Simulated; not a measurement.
A relaxation computed with an electronic-structure code, from input to last step.

```yaml
crystal:
  lattice:
    - [0.0, -3.9469476397, 3.9469476397]
    - [-3.9469476397, 3.9469476397, 0.0]
    - [-3.9469476397, -3.9469476397, -3.9469476397]
  atoms:
    - { symbol: Ba, position: [0.6666666667, 0.3333333333, 0.1666666667] }
    - { symbol: Ba, position: [0.3333333333, 0.6666666667, 0.8333333333] }
    - { symbol: Be, position: [0.0, 0.0, 0.5] }
    - { symbol: Ti, position: [0.3333333333, 0.6666666667, 0.3333333333] }
    - { symbol: Ti, position: [0.0, 0.0, 1.0] }
    - { symbol: Ti, position: [0.6666666667, 0.3333333333, 0.6666666667] }
    - { symbol: O, position: [0.1666666667, 0.3333333333, 0.1666666667] }
    - { symbol: O, position: [0.8333333333, 0.6666666667, 0.8333333333] }
    - { symbol: O, position: [0.5, 0.0, 0.5] }
    - { symbol: O, position: [0.5, 0.5, 0.5] }
    - { symbol: O, position: [0.1666666667, 0.8333333333, 0.1666666667] }
    - { symbol: O, position: [0.8333333333, 0.1666666667, 0.8333333333] }
    - { symbol: O, position: [0.3333333333, 0.1666666667, 0.8333333333] }
    - { symbol: O, position: [0.0, 0.5, 0.5] }
    - { symbol: O, position: [0.6666666667, 0.8333333333, 0.1666666667] }
basis:
  ecutwfc: 420
kpoints:
  mp_grid: { grid: [6, 6, 6] }
hamiltonian:
  xc: pbe
scf:
  occupations: { method: gaussian, width: 0.1 }
output:
  forces: true
  stress: true
  eigenvalues: true
relax:
  adjacent_minimum: "off"
  f_tol: 0.015
  max_steps: 60
  cell: { stress_tol: 0.15 }
```

```bash
dft run input.yaml --threads 2 --pin off --max-ram 5120MiB --backend cpu --events-out ev --progress --plain --runs-dir out
```

Level of theory: DFT PBE, scalar-relativistic, plane waves, PAW.

Of 8 frames 8 are shown, positions in Å and forces in eV/Å; the SCF threshold varies from step to step. Steps run on the plane waves of an earlier cell, with a Pulay correction in the pressure. The basis is chosen afresh for the last frame, the zero of the energies, and at times for earlier ones too; energy and pressure can step there, also at an unchanged geometry. Where two frames share a geometry here, they differ by under 2 meV/atom and 0.3 GPa. The mark taken_back stands on steps that the optimiser undid.

```xyz
15
Lattice="0.0000 -3.9469 3.9469 -3.9469 3.9469 0.0000 -3.9469 -3.9469 -3.9469" Properties=species:S:1:pos:R:3:forces:R:3 pbc="T T T" step=1 free_energy_over_end_meV_per_atom=6.04 pressure_GPa=0.96
Ba   -1.9735   -1.9735    1.9735   -0.2080   -0.2080   -0.2080
Ba   -5.9204   -1.9735   -1.9735    0.2080    0.2080    0.2080
Be   -1.9735   -1.9735   -1.9735    0.0000    0.0000    0.0000
Ti   -3.9469    0.0000    0.0000   -0.2959   -0.2959   -0.2959
Ti   -3.9469   -3.9469   -3.9469    0.0000    0.0000    0.0000
Ti   -3.9469   -3.9469    0.0000    0.2959    0.2959    0.2959
O    -1.9735    0.0000    0.0000    0.0051   -0.2747   -0.2747
O    -5.9204   -3.9469    0.0000   -0.0051    0.2747    0.2747
O    -1.9735   -3.9469    0.0000    0.0000    0.0000    0.0000
O    -3.9469   -1.9735    0.0000    0.0000    0.0000    0.0000
O    -3.9469    1.9735    0.0000   -0.2747    0.0051   -0.2747
O    -3.9469   -5.9204    0.0000    0.2747   -0.0051    0.2747
O    -3.9469   -3.9469   -1.9735    0.2747    0.2747   -0.0051
O    -3.9469    0.0000   -1.9735    0.0000    0.0000    0.0000
O    -3.9469    0.0000    1.9735   -0.2747   -0.2747    0.0051
15
Lattice="0.0000 -3.9620 3.9620 -3.9620 3.9620 0.0000 -3.9368 -3.9368 -3.9368" Properties=species:S:1:pos:R:3:forces:R:3 pbc="T T T" step=2 free_energy_over_end_meV_per_atom=7.76 pressure_GPa=0.21 taken_back
Ba   -2.0548   -2.0548    1.9072    0.6110    0.6110    0.6110
Ba   -5.8440   -1.8820   -1.8820   -0.6110   -0.6110   -0.6110
Be   -1.9684   -1.9684   -1.9684    0.0000    0.0000    0.0000
Ti   -3.9653   -0.0033   -0.0033    0.3548    0.3548    0.3548
Ti   -3.9368   -3.9368   -3.9368    0.0000    0.0000    0.0000
Ti   -3.9334   -3.9334    0.0286   -0.3548   -0.3548   -0.3548
O    -1.9825   -0.0352   -0.0352   -0.0881   -0.0292   -0.0292
O    -5.9163   -3.9015    0.0605    0.0881    0.0292    0.0292
O    -1.9684   -3.9494    0.0126    0.0000    0.0000    0.0000
O    -3.9494   -1.9684    0.0126    0.0000    0.0000    0.0000
O    -3.9972    1.9795   -0.0352   -0.0292   -0.0881   -0.0292
O    -3.9015   -5.9163    0.0605    0.0292    0.0881    0.0292
O    -3.9015   -3.9015   -1.9543    0.0292    0.0292    0.0881
O    -3.9494    0.0126   -1.9684    0.0000    0.0000    0.0000
O    -3.9972   -0.0352    1.9795   -0.0292   -0.0292   -0.0881
15
Lattice="0.0000 -3.9598 3.9598 -3.9598 3.9598 0.0000 -3.9355 -3.9355 -3.9355" Properties=species:S:1:pos:R:3:forces:R:3 pbc="T T T" step=3 free_energy_over_end_meV_per_atom=1.16 pressure_GPa=-0.21
Ba   -1.9860   -1.9860    1.9738   -0.1009   -0.1009   -0.1009
Ba   -5.9093   -1.9495   -1.9495    0.1009    0.1009    0.1009
Be   -1.9677   -1.9677   -1.9677    0.0000    0.0000    0.0000
Ti   -3.9601   -0.0002   -0.0002   -0.2990   -0.2990   -0.2990
Ti   -3.9355   -3.9355   -3.9355    0.0000    0.0000    0.0000
Ti   -3.9352   -3.9352    0.0246    0.2990    0.2990    0.2990
O    -1.9803   -0.0425   -0.0425    0.0385    0.0983    0.0983
O    -5.9150   -3.8930    0.0669   -0.0385   -0.0983   -0.0983
O    -1.9677   -3.9476    0.0122    0.0000    0.0000    0.0000
O    -3.9476   -1.9677    0.0122    0.0000    0.0000    0.0000
O    -4.0023    1.9795   -0.0425    0.0983    0.0385    0.0983
O    -3.8930   -5.9150    0.0669   -0.0983   -0.0385   -0.0983
O    -3.8930   -3.8930   -1.9551   -0.0983   -0.0983   -0.0385
O    -3.9476    0.0122   -1.9677    0.0000    0.0000    0.0000
O    -4.0023   -0.0425    1.9795    0.0983    0.0983    0.0385
15
Lattice="0.0000 -3.9630 3.9630 -3.9630 3.9630 0.0000 -3.9307 -3.9307 -3.9307" Properties=species:S:1:pos:R:3:forces:R:3 pbc="T T T" step=4 free_energy_over_end_meV_per_atom=0.40 pressure_GPa=-0.14
Ba   -1.9965   -1.9965    1.9665    0.0398    0.0398    0.0398
Ba   -5.8972   -1.9342   -1.9342   -0.0398   -0.0398   -0.0398
Be   -1.9654   -1.9654   -1.9654    0.0000    0.0000    0.0000
Ti   -3.9645   -0.0015   -0.0015   -0.0904   -0.0904   -0.0904
Ti   -3.9307   -3.9307   -3.9307    0.0000    0.0000    0.0000
Ti   -3.9292   -3.9292    0.0338    0.0904    0.0904    0.0904
O    -1.9820   -0.0322   -0.0322    0.0414    0.0005    0.0005
O    -5.9118   -3.8986    0.0644   -0.0414   -0.0005   -0.0005
O    -1.9654   -3.9469    0.0161    0.0000    0.0000    0.0000
O    -3.9469   -1.9654    0.0161    0.0000    0.0000    0.0000
O    -3.9952    1.9810   -0.0322    0.0005    0.0414    0.0005
O    -3.8986   -5.9118    0.0644   -0.0005   -0.0414   -0.0005
O    -3.8986   -3.8986   -1.9487   -0.0005   -0.0005   -0.0414
O    -3.9469    0.0161   -1.9654    0.0000    0.0000    0.0000
O    -3.9952   -0.0322    1.9810    0.0005    0.0005    0.0414
15
Lattice="0.0000 -3.9592 3.9592 -3.9592 3.9592 0.0000 -3.9319 -3.9319 -3.9319" Properties=species:S:1:pos:R:3:forces:R:3 pbc="T T T" step=5 free_energy_over_end_meV_per_atom=0.16 pressure_GPa=0.13
Ba   -1.9871   -1.9871    1.9721    0.0162    0.0162    0.0162
Ba   -5.9040   -1.9448   -1.9448   -0.0162   -0.0162   -0.0162
Be   -1.9660   -1.9660   -1.9660    0.0000    0.0000    0.0000
Ti   -3.9693   -0.0101   -0.0101    0.0256    0.0256    0.0256
Ti   -3.9319   -3.9319   -3.9319    0.0000    0.0000    0.0000
Ti   -3.9218   -3.9218    0.0374   -0.0256   -0.0256   -0.0256
O    -1.9786   -0.0345   -0.0345   -0.0710    0.0027    0.0027
O    -5.9125   -3.8974    0.0618    0.0710   -0.0027   -0.0027
O    -1.9660   -3.9456    0.0136    0.0000    0.0000    0.0000
O    -3.9456   -1.9660    0.0136    0.0000    0.0000    0.0000
O    -3.9937    1.9806   -0.0345    0.0027   -0.0710    0.0027
O    -3.8974   -5.9125    0.0618   -0.0027    0.0710   -0.0027
O    -3.8974   -3.8974   -1.9533   -0.0027   -0.0027    0.0710
O    -3.9456    0.0136   -1.9660    0.0000    0.0000    0.0000
O    -3.9937   -0.0345    1.9806    0.0027    0.0027   -0.0710
15
Lattice="0.0000 -3.9615 3.9615 -3.9615 3.9615 0.0000 -3.9311 -3.9311 -3.9311" Properties=species:S:1:pos:R:3:forces:R:3 pbc="T T T" step=6 free_energy_over_end_meV_per_atom=0.21 pressure_GPa=-0.05 taken_back
Ba   -1.9851   -1.9851    1.9763   -0.0128   -0.0128   -0.0128
Ba   -5.9074   -1.9459   -1.9459    0.0128    0.0128    0.0128
Be   -1.9655   -1.9655   -1.9655    0.0000    0.0000    0.0000
Ti   -3.9713   -0.0099   -0.0099   -0.0138   -0.0138   -0.0138
Ti   -3.9311   -3.9311   -3.9311    0.0000    0.0000    0.0000
Ti   -3.9212   -3.9212    0.0403    0.0138    0.0138    0.0138
O    -1.9842   -0.0341   -0.0341    0.0879    0.0008    0.0008
O    -5.9084   -3.8970    0.0645   -0.0879   -0.0008   -0.0008
O    -1.9655   -3.9463    0.0152    0.0000    0.0000    0.0000
O    -3.9463   -1.9655    0.0152    0.0000    0.0000    0.0000
O    -3.9955    1.9773   -0.0341    0.0008    0.0879    0.0008
O    -3.8970   -5.9084    0.0645   -0.0008   -0.0879   -0.0008
O    -3.8970   -3.8970   -1.9469   -0.0008   -0.0008   -0.0879
O    -3.9463    0.0152   -1.9655    0.0000    0.0000    0.0000
O    -3.9955   -0.0341    1.9773    0.0008    0.0008    0.0879
15
Lattice="0.0000 -3.9615 3.9615 -3.9615 3.9615 0.0000 -3.9295 -3.9295 -3.9295" Properties=species:S:1:pos:R:3:forces:R:3 pbc="T T T" step=7 free_energy_over_end_meV_per_atom=0.14 pressure_GPa=0.01
Ba   -1.9865   -1.9865    1.9751    0.0021    0.0021    0.0021
Ba   -5.9046   -1.9431   -1.9431   -0.0021   -0.0021   -0.0021
Be   -1.9648   -1.9648   -1.9648    0.0000    0.0000    0.0000
Ti   -3.9699   -0.0084   -0.0084   -0.0010   -0.0010   -0.0010
Ti   -3.9295   -3.9295   -3.9295    0.0000    0.0000    0.0000
Ti   -3.9211   -3.9211    0.0404    0.0010    0.0010    0.0010
O    -1.9808   -0.0336   -0.0336   -0.0064    0.0003    0.0003
O    -5.9102   -3.8960    0.0656    0.0064   -0.0003   -0.0003
O    -1.9648   -3.9455    0.0160    0.0000    0.0000    0.0000
O    -3.9455   -1.9648    0.0160    0.0000    0.0000    0.0000
O    -3.9951    1.9807   -0.0336    0.0003   -0.0064    0.0003
O    -3.8960   -5.9102    0.0656   -0.0003    0.0064   -0.0003
O    -3.8960   -3.8960   -1.9487   -0.0003   -0.0003    0.0064
O    -3.9455    0.0160   -1.9648    0.0000    0.0000    0.0000
O    -3.9951   -0.0336    1.9807    0.0003    0.0003   -0.0064
15
Lattice="0.0000 -3.9615 3.9615 -3.9615 3.9615 0.0000 -3.9295 -3.9295 -3.9295" Properties=species:S:1:pos:R:3:forces:R:3 pbc="T T T" step=8 free_energy_over_end_meV_per_atom=0.00 pressure_GPa=0.04
Ba   -1.9865   -1.9865    1.9751    0.0020    0.0020    0.0020
Ba   -5.9046   -1.9431   -1.9431   -0.0020   -0.0020   -0.0020
Be   -1.9648   -1.9648   -1.9648    0.0000    0.0000    0.0000
Ti   -3.9699   -0.0084   -0.0084   -0.0010   -0.0010   -0.0010
Ti   -3.9295   -3.9295   -3.9295    0.0000    0.0000    0.0000
Ti   -3.9211   -3.9211    0.0404    0.0010    0.0010    0.0010
O    -1.9808   -0.0336   -0.0336   -0.0063    0.0003    0.0003
O    -5.9102   -3.8960    0.0656    0.0063   -0.0003   -0.0003
O    -1.9648   -3.9455    0.0160    0.0000    0.0000    0.0000
O    -3.9455   -1.9648    0.0160    0.0000    0.0000    0.0000
O    -3.9951    1.9807   -0.0336    0.0003   -0.0063    0.0003
O    -3.8960   -5.9102    0.0656   -0.0003    0.0063   -0.0003
O    -3.8960   -3.8960   -1.9487   -0.0003   -0.0003    0.0063
O    -3.9455    0.0160   -1.9648    0.0000    0.0000    0.0000
O    -3.9951   -0.0336    1.9807    0.0003    0.0003   -0.0063
```

Time: 110 s on 2 threads of AMD EPYC 7R43 64-Core Processor (Zen 3), on a shared host, peak memory 0.8 GiB.